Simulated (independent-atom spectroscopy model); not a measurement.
Angle-resolved photoemission from 0.35 nm IrO₂ on SiO₂

Model calculation of the angle-resolved photoelectron peak ratio of a uniform film on a substrate, with effective attenuation lengths from TPP-2M inelastic mean free paths (nominal band gaps) corrected for elastic scattering by the single-scattering albedo, Dirac-Hartree-Slater cross sections, magic-angle geometry in the dipole approximation. Angles are from the surface normal. Film IrO₂ (11.38 g/cm³) on SiO₂ (2.2 g/cm³), photon energy 9251.7 eV, peaks Ir 3p3/2 (film) and Si 1s (substrate).

Attenuation lengths: 5.81 nm for the film peak in the film, 6.36 nm for the substrate peak in the film and 15.2 nm in the substrate.

The ratio is R = R∞·[1 − exp(−d/(L_f cos θ))]/exp(−d/(L_s cos θ)), with L_f and L_s the first two lengths and R∞ = 2.918 the ratio of the bulk signals, which holds the third.

| emission angle (°) | film/substrate ratio |
| --- | --- |
| 0 | 0.180 |
| 10 | 0.183 |
| 20 | 0.192 |
| 30 | 0.209 |
| 40 | 0.237 |
| 45 | 0.258 |
| 50 | 0.284 |
| 55 | 0.320 |
